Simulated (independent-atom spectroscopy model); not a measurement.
P₂Pd: photoelectron survey

Material: P₂Pd, density 5.538 g/cm³ (from a DFT-relaxed cell). Peak areas are calculated for a homogeneous solid (computed cross sections, dipole angular factors, TPP-2M paths, tabulated binding energies of the elements, no chemical shifts). The TPP-2M gap parameter is set to 0, which shortens the paths if the solid is an insulator. The tabulated P 2p energy lies about 5 eV above that of elemental phosphorus, near the values of phosphates. Listed are full shells bound by more than 14 eV, with kinetic energy above 150 eV and area above 1 % of the strongest (a doublet is listed only if both partners pass the cuts on binding and kinetic energy, and then whole if its stronger partner passes 1 %); Auger lines and the 2s levels of N, O and F are left out, and shallow levels are bands in real solids.

Conditions: photon energy 1486.7 eV, 54.7° between source and analyser.

Peaks as binding energy (eV) (assignment, relative intensity): 16.2 (P 3s, 2.8), 50.9 (Pd 4p3/2, 15.7), 55.7 (Pd 4p1/2, 8.1), 87.1 (Pd 4s, 7.4), 135.3 (P 2p3/2, 19.1), 136.2 (P 2p1/2, 9.7), 189.3 (P 2s, 27.8), 335.2 (Pd 3d5/2, 100.0), 340.5 (Pd 3d3/2, 68.8), 532.3 (Pd 3p3/2, 71.8), 559.9 (Pd 3p1/2, 35.2), 671.6 (Pd 3s, 23.9).

Question: How do the shares of the listed intensity compare with the atomic fractions?

Answer: Pd: 84.8 % of the intensity, 33.3 % of the atoms; P: 15.2 % of the intensity, 66.7 % of the atoms. Subshell cross sections and mean free paths differ from peak to peak.
